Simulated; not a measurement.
In DFT-PBEsol with PAW potentials, SiO$_{2}$ in the cubic phase (Fd-3m; Si on 8a, O on 16c) relaxes to a = 7.430 Å. Si has 4 nearest neighbours from 1.61 Å (tetrahedral); O has 2 nearest neighbours from 1.61 Å (linear). Against the elements it lies at -2.79 eV/atom, with no fitted shifts.

It is gapped at this level: 5.49 eV (smallest direct gap 5.49 eV). The valence maximum lies at L and the conduction minimum at Γ. The screened hybrid HSE06 puts the gap at 7.13 eV. Electrons at the band edge weigh 0.59 mₑ (isotropic).

The bulk modulus is 149 GPa. The relaxed-ion elastic constants in GPa are C11 = 188, C12 = 130, C44 = 80.5. The elastic constants imply a Debye temperature near 680 K. Perturbation theory gives ε∞ = 2.09. Born charges are Si +3.48, O -1.74 e. Without the LO–TO term the highest mode at Γ lies at 1184 cm⁻¹.

This is a known high-temperature phase of the composition, computed here at zero pressure and temperature. Symmetry was held in the PBEsol relaxation. At this level the phase is dynamically unstable (imaginary phonons). The references are the lowest solids computed at this level, not always the standard phases (solids in place of the gases).

Potentials: the later of the program's two PAW sets.
